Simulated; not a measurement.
## CmCd in the NaTl-type structure

The computed numbers are results of LDA, scalar-relativistic (collinear spin) in a plane-wave PAW code at 420 eV, 8×8×8 k-mesh, Gaussian smearing of 0.05 eV; PAW files: the program's generated set soft_2.

```cif
data_structure
_symmetry_space_group_name_H-M 'Fd-3m:1'
_symmetry_Int_Tables_number 227
_cell_length_a 7.2050
_cell_length_b 7.2050
_cell_length_c 7.2050
_cell_angle_alpha 90.000
_cell_angle_beta 90.000
_cell_angle_gamma 90.000
_cell_volume 374.03
loop_
_atom_site_label
_atom_site_type_symbol
_atom_site_symmetry_multiplicity
_atom_site_Wyckoff_symbol
_atom_site_fract_x
_atom_site_fract_y
_atom_site_fract_z
_atom_site_occupancy
Cm1 Cm 8 a 0.25000 0.25000 0.25000 1
Cd1 Cd 8 b 0.00000 0.00000 0.50000 1
```

The start was a prototype's sites filled with these elements, not a measured cell.

Magnetic state: ferromagnetic, site spin moments Cm 6.60 μB.

Problem. Which orbitals carry the states at the Fermi level, and how many states are there?

Solution. Within 0.1 eV of it: Cm 5f 48 %, Cm 6d 41 % (shares among the projected shells; no valence p shell of Cm is among them). The density of states at the Fermi level is about 5.1 states/eV per cell, averaged over 0.3 eV.

Density of states (tetrahedra, averaged over 0.4 eV; states/eV per cell of 4 atoms; energy in eV from the Fermi level):

```
E (eV)   DOS
 -5.65   0.8
 -5.25   1.1
 -4.85   1.2
 -4.45   1.4
 -4.05   1.6
 -3.65   1.0
 -3.25   4.0
 -2.85  16.1
 -2.45  16.8
 -2.05   2.4
 -1.65   2.8
 -1.25   2.8
 -0.85   1.2
 -0.45   1.8
 -0.05   5.0
  0.35  14.5
  0.75  16.1
  1.15   7.8
  1.55   4.3
  1.95   4.0
  2.35   2.8
  2.75   3.0
  3.15   2.7
  3.55   2.6
  3.95   2.5
  4.35   2.1
  4.75   2.1
  5.15   2.6
```

Without a U the 5f levels of Cm lie too near the Fermi level, so their share of the states there, and what hangs on it, is overstated. For elements this heavy, spin–orbit coupling would shift levels and gaps; it isn't included here. The run wasn't fully tested for a lower electronic state. The program found that the saved state from which it went on wasn't the lowest. Site moments are of spin, integrated over atomic spheres. Only parallel moments were tried, so the real magnetic order may be another.

The run behind this (4 atoms in its input, 2 SCF iterations) took 29 s (wall time) on 4 threads (processor not recorded). The program was a development build.
